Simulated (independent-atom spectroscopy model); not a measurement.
X-ray reflectivity of CaF₂ / Si / SiO₂

Simulated: specular X-ray reflectivity by Parratt recursion with Névot-Croce roughness and Henke factors; no beam divergence or background; θ is the grazing angle of incidence, not 2θ. Photon energy 17479.3 eV; layers from the top.

```tsv
layer	density (g/cm³)	thickness (nm)	roughness of its top (nm)
CaF₂	3.04	10.6	0.3
Si	2.12	41.9	0.75
SiO₂	2.2	substrate	0.13
```

(θ (°), log₁₀ R): (0.060, 0.00), (0.070, -0.01), (0.080, -0.01), (0.090, -0.01), (0.100, -0.22), (0.110, -0.36), (0.120, -0.52), (0.130, -0.69), (0.140, -0.89), (0.150, -1.05), (0.160, -1.25), (0.170, -1.48), (0.180, -1.68), (0.190, -1.89), (0.200, -2.17), (0.210, -2.35), (0.220, -2.47), (0.230, -2.60), (0.240, -2.61), (0.250, -2.56), (0.260, -2.57), (0.270, -2.59), (0.280, -2.57), (0.290, -2.58), (0.300, -2.65), (0.310, -2.72), (0.320, -2.76), (0.330, -2.84), (0.340, -2.97), (0.350, -3.09), (0.360, -3.17), (0.370, -3.30), (0.380, -3.46), (0.390, -3.53), (0.400, -3.56), (0.410, -3.63), (0.420, -3.65), (0.430, -3.59), (0.440, -3.57), (0.450, -3.60), (0.460, -3.59), (0.470, -3.57), (0.480, -3.59), (0.490, -3.66), (0.500, -3.70), (0.510, -3.72), (0.520, -3.80), (0.530, -3.90), (0.540, -3.97), (0.550, -4.02)

The reflectivity stays below one half from 0.11° on. Away from its ends the grid shows 3 minima deeper than 0.02 in log₁₀ R, and log₁₀ R is -4.0 at 0.55°. Above the critical angle this step would barely resolve the fastest fringes.
